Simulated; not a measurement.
## Sc₃Al₂ and its competing phases

Level of theory: DFT PBE, scalar-relativistic, plane waves, PAW. Settings: cutoff 420 eV, Γ-centred meshes spaced at most about 0.3 Å⁻¹, and about 0.25 Å⁻¹ or finer for metals (2π included), Gaussian smearing. No spin polarisation.

The zero of energy is the elements' standard structures at the same level; no fitted shifts are applied.

All energies are static (0 K, no zero-point motion).

The competitors are the elements and 5 reference phases of this chemical system (from databases or known types: Sc2Al, Sc3Al, ScAl, ScAl2, ScAl3), relaxed at the same level; other known phases may be missing.

The candidate was reached from: random cell.

```xyz
5
Lattice="5.0863 0.0000 0.0000 0.0000 5.0863 0.0000 0.0000 0.0000 5.0863" Properties=species:S:1:pos:R:3 pbc="T T T"
Sc    2.5431    0.0000    0.0000
Sc    0.0000    2.5431    0.0000
Sc    0.0000    0.0000    2.5431
Al    0.0000    0.0000    0.0000
Al    2.5431    2.5431    2.5431
```

Q: Is it stable, and against what?

A: Not stable. Its formation energy is 0.327 eV/atom. The lowest competing mixture at this composition is this:

| phase | space group | source | share of atoms | ΔE_f (eV/atom) |
| --- | --- | --- | --- | --- |
| ScAl | Pm-3m (No. 221) | Materials Project | 0.4000 | -0.448 |
| Sc2Al | P6_3/mmc (No. 194) | Materials Project | 0.6000 | -0.350 |

The mixture lies at -0.389 eV/atom, and the candidate lies 0.72 eV/atom above it. The candidate matches no cell in the subsets of the Crystallography Open Database and the Materials Project at hand. The margin is far too high for a likely synthesis.
